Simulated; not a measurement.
A run. Input:

Input:
```yaml
crystal:
  lattice:
    - [1.9538410925, 1.1280506807, 6.3861053043]
    - [-1.9538410925, 1.1280506807, 6.3861053043]
    - [0.0, -2.2561013614, 6.3861053043]
  atoms:
    - { symbol: Zn, position: [0.9962299763, 0.9962299763, 0.9962299763] }
    - { symbol: Zn, position: [0.5036262068, 0.5036262068, 0.5036262068] }
    - { symbol: Se, position: [0.3755529849, 0.3755529849, 0.3755529849] }
    - { symbol: S, position: [0.874616832, 0.874616832, 0.874616832] }
kpoints:
  mp_grid: { grid: [8, 8, 8] }
hamiltonian:
  xc: r2scan
  pseudopotentials: { kind: paw }
scf:
  occupations: { method: gaussian, width: 0.01 }
relax:
  f_tol: 0.002
  max_steps: 60
  cell: { stress_tol: 0.008 }
output: { eigenvalues: true }
```

Output (shortened):

```
basis.fft_grid_basis auto: the FFT boxes are laid along the combinations [[1, 0, -1], [0, 1, -1], [0, 0, 1]] of the cell's own vectors, 3.908, 3.908 and 6.773 …
Pseudopotential: Zn, paw, valence charge 12
Pseudopotential: Se, paw, valence charge 16
Pseudopotential: S, paw, valence charge 6
Functional definition: r2SCAN
Crystal: 4 atoms, lattice volume = 84.451 Å³
Basis set: ecut = 500 eV, 2135 PW (Γ), FFT grids on a1−a3, a2−a3, a3, exchange–correlation on 120×120×200 points (64 copies of the dense FFT grid, shifted against one another)
Bands: 28, of which v1, the nominal top of the filled ones, is band 23 counted from 1 (22 counted from 0)
Symmetry: 6 space group operations
Space group: R3m (ITA 160), of the structure as read, at distance tolerance 4.4e-5 Å
k-points: 65 of 512 (time reversal used)
SCF iter   1: F=—  HF=-13038.904545 eV  |F-HF|=—  |Δ(HF+E_count)|=         —  Δρ=1.48e-2  dr2=9.05e-2  dr2_τ=1.22e-2  ethr=1.77e-3  ⟨swp⟩=6.2  Hψ=8772  notcnv=0
preconditioner: auto → Resta (q_TF=auto, 2.466 Å⁻¹)
SCF iter   2: F=—  HF=-13038.901298 eV  |F-HF|=—  |Δ(HF+E_count)|=   3.25e-3  Δρ=2.15e-3  dr2=3.37e-3  dr2_τ=4.61e-4  ethr=1.97e-4  ⟨swp⟩=2.3  Hψ=3659  notcnv=0  defer=65
SCF iter   3: F=—  HF=-13038.898524 eV  |F-HF|=—  |Δ(HF+E_count)|=   2.77e-3  Δρ=3.13e-3  dr2=4.13e-3  dr2_τ=2.52e-5  ethr=7.33e-6  ⟨swp⟩=2.5  Hψ=3098  notcnv=0  defer=65
SCF iter   4: F=—  HF=-13038.898163 eV  |F-HF|=—  |Δ(HF+E_count)|=   3.60e-4  Δρ=8.73e-4  dr2=4.25e-4  dr2_τ=6.87e-6  ethr=7.33e-6  ⟨swp⟩=3.0  Hψ=3510  notcnv=0  defer=65
SCF iter   5: F=—  HF=-13038.898119 eV  |F-HF|=—  |Δ(HF+E_count)|=   4.43e-5  Δρ=1.84e-4  dr2=2.83e-5  dr2_τ=7.82e-7  ethr=9.24e-7  ⟨swp⟩=2.0  Hψ=3508  notcnv=0  defer=65
SCF iter   6: F=—  HF=-13038.898135 eV  |F-HF|=—  |Δ(HF+E_count)|=   1.59e-5  Δρ=9.70e-5  dr2=7.57e-6  dr2_τ=1.56e-7  ethr=6.14e-8  ⟨swp⟩=2.0  Hψ=2759  notcnv=0  defer=65
SCF iter   7: F=—  HF=-13038.898135 eV  |F-HF|=—  |Δ(HF+E_count)|=   4.23e-7  Δρ=4.48e-5  dr2=1.57e-6  dr2_τ=2.50e-8  ethr=1.65e-8  ⟨swp⟩=2.0  Hψ=2795  notcnv=0  defer=65
SCF iter   8: F=—  HF=-13038.898134 eV  |F-HF|=—  |Δ(HF+E_count)|=   2.55e-7  Δρ=1.33e-5  dr2=1.63e-7  dr2_τ=3.31e-9  ethr=3.41e-9  ⟨swp⟩=2.0  Hψ=2803  notcnv=0  defer=65
SCF iter   9: F=-13038.898134 eV  HF=-13038.898134 eV  |F-HF|=7.47e-9  |Δ(HF+E_count)|=   1.78e-7  Δρ=5.84e-6  dr2=2.35e-8  dr2_τ=2.11e-10  ethr=2.17e-10  ⟨swp⟩=9.3  Hψ=8492  notcnv=0
SCF 1 converged in 9 iterations: F = -13038.898134 eV  dr2 = 2.35e-8
relax step   1: F+E_penalty+E_count = -13038.89813447 eV  Δ(F+E_penalty+E_count) = +0.000e0 eV  max|allowed force component| = 2.134e-3 eV/Å  Δτ_max = 0.0000 Å  P = +0.013 GPa  Ω = 84.451 Å³  (9 SCF iters, dr2 threshold 1.00e-7 eV, accepted)
Crystal: 4 atoms, lattice volume = 84.461 Å³
iter 1 solved again at ethr=3.84e-10 eV; its pass at ethr=3.10e-3 eV (dr2=1.76e-7 eV) is discarded
SCF iter   1: F=—  HF=-13038.898133 eV  |F-HF|=—  |Δ(HF+E_count)|=         —  Δρ=1.84e-5  dr2=1.77e-7  dr2_τ=3.35e-7  ethr=3.84e-10  ⟨swp⟩=2.3  Hψ=8893  notcnv=0
preconditioner: auto → Resta (q_TF=auto, 2.466 Å⁻¹)
SCF iter   2: F=—  HF=-13038.898134 eV  |F-HF|=—  |Δ(HF+E_count)|=   6.20e-7  Δρ=9.81e-6  dr2=5.98e-8  dr2_τ=9.26e-10  ethr=3.84e-10  ⟨swp⟩=2.0  Hψ=2990  notcnv=0
SCF iter   3: F=—  HF=-13038.898134 eV  |F-HF|=—  |Δ(HF+E_count)|=   2.44e-9  Δρ=2.93e-6  dr2=7.25e-9  dr2_τ=4.85e-10  ethr=1.30e-10  ⟨swp⟩=2.0  Hψ=3222  notcnv=0
SCF iter   4: F=—  HF=-13038.898134 eV  |F-HF|=—  |Δ(HF+E_count)|=   1.96e-9  Δρ=1.85e-6  dr2=2.12e-9  dr2_τ=2.87e-11  ethr=1.58e-11  ⟨swp⟩=2.0  Hψ=2874  notcnv=0
SCF iter   5: F=-13038.898134 eV  HF=-13038.898134 eV  |F-HF|=1.06e-10  |Δ(HF+E_count)|=  4.46e-10  Δρ=6.89e-7  dr2=5.19e-10  dr2_τ=8.22e-12  ethr=2.41e-12  ⟨swp⟩=5.0  Hψ=7104  notcnv=0
SCF 2 converged in 5 iterations: F = -13038.898134 eV  dr2 = 5.19e-10
relax step   2: F+E_penalty+E_count = -13038.89813379 eV  Δ(F+E_penalty+E_count) = +6.762e-7 eV  max|allowed force component| = 7.931e-4 eV/Å  Δτ_max = 0.0002 Å  P = +0.004 GPa  Ω = 84.461 Å³  energy of the carried Pulay correction = -1.843e-6 eV  (5 SCF …
Crystal: 4 atoms, lattice volume = 84.461 Å³
iter 1 solved again at ethr=9.99e-8 eV; its pass at ethr=3.10e-3 eV (dr2=4.59e-5 eV) is discarded
SCF iter   1: F=—  HF=-13038.898135 eV  |F-HF|=—  |Δ(HF+E_count)|=         —  Δρ=9.06e-7  dr2=9.29e-10  dr2_τ=2.02e-11  ethr=9.99e-8  ⟨swp⟩=3.0  Hψ=13292  notcnv=0
preconditioner: auto → Resta (q_TF=auto, 2.466 Å⁻¹)
SCF iter   2: F=—  HF=-13038.898136 eV  |F-HF|=—  |Δ(HF+E_count)|=   3.98e-7  Δρ=5.93e-7  dr2=3.30e-10  dr2_τ=2.42e-11  ethr=2.02e-12  ⟨swp⟩=3.7  Hψ=5084  notcnv=0
SCF iter   3: F=—  HF=-13038.898136 eV  |F-HF|=—  |Δ(HF+E_count)|=  3.64e-12  Δρ=3.21e-7  dr2=1.32e-10  dr2_τ=1.51e-12  ethr=1.00e-12  ⟨swp⟩=2.2  Hψ=2613  notcnv=0
SCF iter   4: F=—  HF=-13038.898136 eV  |F-HF|=—  |Δ(HF+E_count)|=  5.64e-11  Δρ=1.87e-7  dr2=2.69e-11  dr2_τ=3.01e-12  ethr=1.00e-12  ⟨swp⟩=2.0  Hψ=2987  notcnv=0
SCF iter   5: F=—  HF=-13038.898136 eV  |F-HF|=—  |Δ(HF+E_count)|=  3.64e-12  Δρ=8.84e-8  dr2=9.29e-12  dr2_τ=4.18e-13  ethr=1.00e-12  ⟨swp⟩=1.0  Hψ=1820  notcnv=0
SCF iter   6: F=—  HF=-13038.898136 eV  |F-HF|=—  |Δ(HF+E_count)|=    0.00e0  Δρ=4.17e-8  dr2=2.01e-12  dr2_τ=8.16e-14  ethr=1.00e-12  ⟨swp⟩=1.0  Hψ=1820  notcnv=0
SCF iter   7: F=-13038.898136 eV  HF=-13038.898136 eV  |F-HF|=1.82e-12  |Δ(HF+E_count)|=    0.00e0  Δρ=1.72e-8  dr2=2.55e-13  dr2_τ=7.50e-15  ethr=1.00e-12  ⟨swp⟩=5.0  Hψ=7726  notcnv=0
SCF 3 converged in 7 iterations: F = -13038.898136 eV  dr2 = 2.55e-13
relax step   3: F+E_penalty+E_count = -13038.89813571 eV  Δ(F+E_penalty+E_count) = -1.916e-6 eV  max|allowed force component| = 7.934e-4 eV/Å  Δτ_max = 0.0000 Å  P = +0.004 GPa  Ω = 84.461 Å³  stress off target by 5.80e-3 GPa  SCF on the basis re-selected at …
basis re-selected at this cell: Δ(F+E_penalty+E_count) = -1.916e-6 eV, ΔP = +0.000 GPa vs the last step
the relaxation is at rest under the 6 symmetry operations that the run kept from its start: a minimum is not shown …
SCF converged after 7 iterations
Stability not checked: this state was not tested for a lower state beside it, because too few of the mixer's solves of this state at the end of the SCF gave a …
Free energy (F): -13038.898136 eV
Harris-Foulkes:  -13038.898136 eV  (|F-HF|=1.82e-12)
Internal energy: -13038.898136 eV  (E = F + TS)
E sigma→0 (E₀):  -13038.898136 eV
Fermi energy:    7.278986 eV
--- Per-component energies (eV) ---
  E_band       = -400.434268
  E_kinetic    = 487.043570
  E_local      = -6664.767949  (includes V_loc(G=0)·N_el)
  E_nonlocal   = 669.462748
  E_hartree    = 3009.941243
  E_xc         = -438.004196
  E_vxc        = -307.488880  (∫ρ·V_xc dr)
  E_paw        = -6235.306434  (= ΣΔE_a)
  E_vpaw       = -619.972093  (= ΣTr[D̂ρ^β])
  E_aug_tail   = -0.000296  (compensation charges beyond the density's cutoff)
  E_vtau       = 15.406131  (kinetic-family band-sum trace: ∫τ·v_τ [+ j·A + Jᵃ·Aᵃ] dr)
  E_ewald      = -3865.027047
  E_core_change = -2.239774  (= ΣΔE_core)
  E_smearing   =  0.000000  (= −TS)
  E_closure    =  0.000000  (closes the sum)
  Σ components = -13038.898136   (vs F -13038.898136, Δ=0.00e0)
  [band-id]    e_kinetic+e_local+e_nonlocal+2·e_hartree+e_vxc+e_vpaw+e_augmentation_tail+e_vtau = -400.434284   (vs E_band -400.434268, Δ=-1.62e-5)
--- Forces (eV/Å), atoms counted from 1 ---
  atom   1  Zn     0.00000000     0.00000000     0.00079321
  atom   2  Zn     0.00000000     0.00000000    -0.00048020
  atom   3  Se     0.00000000     0.00000000     0.00029952
  atom   4  S      0.00000000     0.00000000    -0.00061319
  max |Σ_I F_I| component: 6.63e-7 eV/Å
--- Stress (GPa, compression-positive) ---
        0.003322       0.000000       0.000000
        0.000000       0.003322       0.000000
        0.000000       0.000000       0.005799
  P = ⅓ Tr σ = 0.0041 GPa (0.041 kbar)
--- Band table (eV; the first three rows and the last of 65) ---
  k-point 0: bands = ["-41.2346", "-41.2299", "-41.2299", "-41.2209", "-41.2209", "-7.6309", "-6.7361", "-0.5757", "-0.5757", "-0.5305", "-0.3605", "-0.3605", "-0.1013", "-0.1013", "0.0196", "0.0196", "0.1285", "0.7046", "5.0499", "5.0499", "6.0580", …
  k-point 1: bands = ["-41.2346", "-41.2299", "-41.2299", "-41.2209", "-41.2208", "-7.5275", "-6.6842", "-0.5735", "-0.5505", "-0.5122", "-0.3603", "-0.3374", "-0.1183", "-0.1014", "-0.0071", "0.0184", "0.1349", "0.8881", "4.3294", "4.8898", "5.2442", …
  k-point 2: bands = ["-41.2345", "-41.2299", "-41.2299", "-41.2208", "-41.2206", "-7.2500", "-6.5656", "-0.5568", "-0.4877", "-0.4573", "-0.3624", "-0.2840", "-0.1328", "-0.1009", "-0.0302", "0.0215", "0.1584", "1.2812", "3.1467", "3.7202", "4.5412", …
  k-point 64: bands = ["-41.2346", "-41.2299", "-41.2299", "-41.2209", "-41.2209", "-7.2743", "-7.1693", "-0.5567", "-0.5567", "-0.5071", "-0.4141", "-0.3596", "-0.3596", "-0.1192", "-0.1192", "0.0111", "0.0111", "2.9914", "3.2469", "5.2121", "5.2121", …
--- Relaxed structure (2 steps of the walk, 2 accepted, 1 SCFs on fresh bases) ---
  F+E_penalty+E_count = -13038.89813571 eV   max|allowed force component| = 7.934e-4 eV/Å   (the final SCF, on the basis selected at the relaxed cell)
  cell:  # Å, volume = 84.4610 Å³
    - [1.9538373421528623, 1.1280485154446975, 6.386876940823297]
    - [-1.9538373421528623, 1.1280485154446975, 6.386876940823297]
    - [0.0, -2.2560970308893964, 6.386876940823297]
  atoms:
    - { symbol: Zn, position: [0.9962268269259353, 0.9962268269259353, 0.9962268269259353] }
    - { symbol: Zn, position: [0.5036200330333269, 0.5036200330333269, 0.5036200330333269] }
    - { symbol: Se, position: [0.37556354117578306, 0.37556354117578306, 0.375563541175783] }
    - { symbol: S, position: [0.8746155988649549, 0.8746155988649549, 0.8746155988649548] }
```

Cost: roughly 90 core-seconds on shared cores.

The workflow started from a Materials Project entry (that database holds measured and hypothetical structures alike); the Crystallography Open Database copy checked does not list it. Whether it is the stable phase at ambient conditions was not checked. Symmetry was held in the r²SCAN relaxation; its stability against distortions is not shown here. Spin–orbit coupling is left out wherever it is not named.

Potentials: the later of the program's two PAW sets.

The program is a plane-wave DFT code.
